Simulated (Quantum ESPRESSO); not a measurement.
```
MgS
1.0
    0.00000     2.83312     2.83312
    2.83312     0.00000     2.83312
    2.83312     2.83312     0.00000
Mg S
1 1
Cartesian
  0.00000   0.00000   0.00000
  1.41656   1.41656   1.41656
```

The geometry is that of Materials Project entry mp-13032, symmetrised and not relaxed again.

Task: What does PBE (Quantum ESPRESSO, PseudoDojo norm-conserving, 84 Ry, without SOC) give for the electronic structure near the Fermi level?

Result: The PBE gap is direct, 3.44 eV at Γ. 

This is not the ordinary phase of the substance; no match was found in the copy of COD used, and its stability was not checked.
